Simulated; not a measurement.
With the unnamed program at the PBE level (PAW), Ce in the fcc (Cu type) structure (Fm-3m) relaxes to a = 4.731 Å. Ce has 12 nearest neighbours from 3.35 Å (cuboctahedral).

Electronic character: metallic (no gap). The magnetic state found is non-magnetic (starting moments vanished).

Its a lies over 2 % below tabulated measurements, which for a 4f metal can also mean another valence state (as α- against γ-cerium).

The cell was relaxed with PBE under the symmetry of its start. The workflow began spin-polarised and lost its moments. The volume lies over 15 % below that of the usual cell of this phase: another minimum, or an error of the functional. The 4f shell is in the valence. No Hubbard U is applied. Scalar-relativistic: spin–orbit coupling is off unless named, which matters more the heavier the elements.

Potentials: the earlier of the program's two PAW sets.
